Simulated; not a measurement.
Two runs on ScHg

The cell is the one relaxed in the Materials Project (mp-11471), not relaxed further here; entries there can be hypothetical.

First run: DFT, LDA, all-electron LAPW, scalar-relativistic.

Command: `dft run input.yaml --threads 1 --pin off --max-ram 2048MiB --backend cpu --events-out ev --progress --plain --runs-dir out` The run took 44 s on 1 thread of Arm Neoverse V1, with other jobs on the host.

```yaml
crystal:
  lattice:
    - [3.50559208, 0.0, 0.0]
    - [0.0, 3.50559208, 0.0]
    - [0.0, 0.0, 3.50559208]
  atoms:
    - { symbol: Sc, position: [0.5, 0.5, 0.5] }
    - { symbol: Hg, position: [0.0, 0.0, 0.0] }
kpoints:
  mp_grid: { grid: [9, 9, 9] }
scf:
  occupations: { method: fermi_dirac, width: 0.05 }
hamiltonian:
  xc: lda
  pseudopotentials:
    kind: all_electron
    lapw: { basis_error: 0.00025, muffin_tin_radii: { Sc: 1.093, Hg: 1.093 } }
output:
  forces: true
  stress: true
  eigenvalues: true
```

Result: converged; pressure -5.58 GPa; 10 SCF iterations.

Spin polarisation is left out, and whether a magnetic state lies lower isn't shown here.

Spin–orbit coupling is left out, though it moves levels of the heavy atoms by tenths of an eV or more.

The input is then changed:

```diff
@@ -10,5 +10,5 @@
   mp_grid: { grid: [9, 9, 9] }
 scf:
-  occupations: { method: fermi_dirac, width: 0.05 }
+  occupations: { method: cold, width: 0.005 }
 hamiltonian:
   xc: lda
```

(1) What does the second run give?

Results:

(1) It converged; energy at zero smearing +0.1 meV/atom from the first run; pressure -5.65 GPa; 9 SCF iterations.
